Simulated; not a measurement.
Input:

Ti2Ga:
```yaml
crystal:
  lattice:
    - [4.53031, 0.00000, 0.00000]
    - [-2.26515, 3.92336, 0.00000]
    - [0.00000, 0.00000, 5.46963]
  atoms:
    - { symbol: Ti, position: [0.33333, 0.66667, 0.75000] }
    - { symbol: Ti, position: [0.66667, 0.33333, 0.25000] }
    - { symbol: Ti, position: [0.00000, 0.00000, 0.00000] }
    - { symbol: Ti, position: [0.00000, 0.00000, 0.50000] }
    - { symbol: Ga, position: [0.33333, 0.66667, 0.25000] }
    - { symbol: Ga, position: [0.66667, 0.33333, 0.75000] }
```

This is the PBE-relaxed structure.

### Question
All from the unnamed program at the PBE level (PAW), unless another level is named. Estimate the density of states at the Fermi level.

### Answer
1.3 states/eV per atom (mean over ±0.08 eV).

### Question
Give the formation energy from the elements (no fitted shifts).

### Answer
-0.40 eV/atom.

Space group P6_3/mmc. The workflow started from an entry of the Crystallography Open Database (COD). Its standing as an ambient phase is unchecked. The cell was relaxed with PBE under the symmetry of its start; whether a distortion lowers the energy is not shown. The run is not spin-polarised. The references are the lowest solids computed at this level, not always the standard phases. Spin–orbit coupling is left out wherever it is not named.

Potentials: the later of the program's two PAW sets.
